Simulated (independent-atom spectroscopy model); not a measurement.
**X-ray reflectivity of Al / Si**

Model calculation of the specular X-ray reflectivity by Parratt recursion with Névot-Croce roughness and Henke factors; no beam divergence or background; θ is the grazing angle of incidence, not 2θ. Photon energy 8047.8 eV; layers from the top.

```tsv
layer	density (g/cm³)	thickness (nm)	roughness of its top (nm)
Al	2.62	36.6	0.24
Si	2.33	substrate	0.97
```

| θ (°) | log₁₀ R |
| --- | --- |
| 0.08 | -0.01 |
| 0.11 | -0.01 |
| 0.14 | -0.01 |
| 0.17 | -0.02 |
| 0.2 | -0.03 |
| 0.23 | -0.14 |
| 0.26 | -0.95 |
| 0.29 | -1.12 |
| 0.32 | -1.50 |
| 0.35 | -1.72 |
| 0.38 | -1.80 |
| 0.41 | -2.06 |
| 0.44 | -2.24 |
| 0.47 | -2.27 |
| 0.5 | -2.42 |
| 0.53 | -2.62 |
| 0.56 | -2.67 |
| 0.59 | -2.71 |
| 0.62 | -2.87 |
| 0.65 | -3.00 |
| 0.68 | -3.02 |
| 0.71 | -3.08 |
| 0.74 | -3.22 |
| 0.77 | -3.31 |
| 0.8 | -3.32 |
| 0.83 | -3.38 |
| 0.86 | -3.51 |
| 0.89 | -3.57 |
| 0.92 | -3.58 |
| 0.95 | -3.65 |
| 0.98 | -3.75 |
| 1.01 | -3.80 |
| 1.04 | -3.82 |
| 1.07 | -3.88 |
| 1.1 | -3.97 |
| 1.13 | -4.01 |
| 1.16 | -4.03 |
| 1.19 | -4.09 |
| 1.22 | -4.16 |
| 1.25 | -4.20 |
| 1.28 | -4.22 |
| 1.31 | -4.27 |
| 1.34 | -4.34 |
| 1.37 | -4.37 |
| 1.4 | -4.40 |
| 1.43 | -4.45 |
| 1.46 | -4.50 |
| 1.49 | -4.53 |
| 1.52 | -4.56 |
| 1.55 | -4.61 |

The reflectivity stays below one half from 0.26° on. Away from its ends the grid shows no minima deeper than 0.02 in log₁₀ R, and log₁₀ R is -4.6 at 1.55°.
